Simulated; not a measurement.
Data:

LaGe2Ru2:
```yaml
crystal:
  lattice:
    - [-2.16272, 2.16272, 5.09651]
    - [2.16272, -2.16272, 5.09651]
    - [2.16272, 2.16272, -5.09651]
  atoms:
    - { symbol: La, position: [0.00000, 0.00000, 0.00000] }
    - { symbol: Ge, position: [0.63576, 0.63576, 0.00000] }
    - { symbol: Ge, position: [0.36424, 0.36424, 0.00000] }
    - { symbol: Ru, position: [0.25000, 0.75000, 0.50000] }
    - { symbol: Ru, position: [0.75000, 0.25000, 0.50000] }
```

This is the PBE-relaxed structure.

Question: All from PBE in a plane-wave PAW code, unless another level is named. Estimate the electronic character.

Answer: metallic (no gap).

Question: And the density of states at the Fermi level?

Answer: 0.42 states/eV per atom (mean over ±0.08 eV).

Question: What about the formation energy from the elements (no fitted shifts)?

Answer: -0.66 eV/atom.

Space group I4/mmm. The workflow started from a Materials Project entry (that database holds measured and hypothetical structures alike); the Crystallography Open Database copy checked does not list it. Its standing as an ambient phase is unchecked. The cell was relaxed with PBE under the symmetry of its start; its stability against distortions is not shown here. The run is not spin-polarised. The references are the lowest solids computed at this level, not always the standard phases. Scalar-relativistic: spin–orbit coupling is off unless named, which matters more the heavier the elements.

Potentials: the earlier of the program's two PAW sets.
